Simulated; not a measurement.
Relaxed-ion elastic tensor of NaHO in space group P2_1/m (No. 11; Na on 2e, H on 2e, O on 2e) in GPa (Voigt order), plane-wave PAW PBEsol; density 2.13 g/cm³, 10.40 Å³ per atom.

```
      1     2     3     4     5     6
-  ----  ----  ----  ----  ----  ----
1  86.2  22.4  10.7   0.0   3.3   0.0
2  22.4  89.5   9.5   0.0  -3.4   0.0
3  10.7   9.5  33.1   0.0   6.0   0.0
4   0.0   0.0   0.0  15.3   0.0  -0.4
5   3.3  -3.4   6.0   0.0   3.4   0.0
6   0.0   0.0   0.0  -0.4   0.0  28.1
```

Q: Is the crystal mechanically stable?

A: Yes: the smallest eigenvalue of C is 1.9 GPa.

Q: Work out the Voigt and Reuss bounds. Is their mean of use?

A: K_V = 32.7, K_R = 19.3; G_V = 20.4, G_R = 6.8 GPa. The bounds lie so far apart that a Hill average or a Debye temperature from it would say little.

The first step of the workflow began from a Materials Project structure, measured or hypothetical; the Crystallography Open Database files this formula in space group No. 11, but the cells were not matched. Whether it is the stable phase at ambient conditions was not checked. Symmetry was held in the PBEsol relaxation; whether a distortion lowers the energy is not shown.

Potentials: the later of the program's two PAW sets.
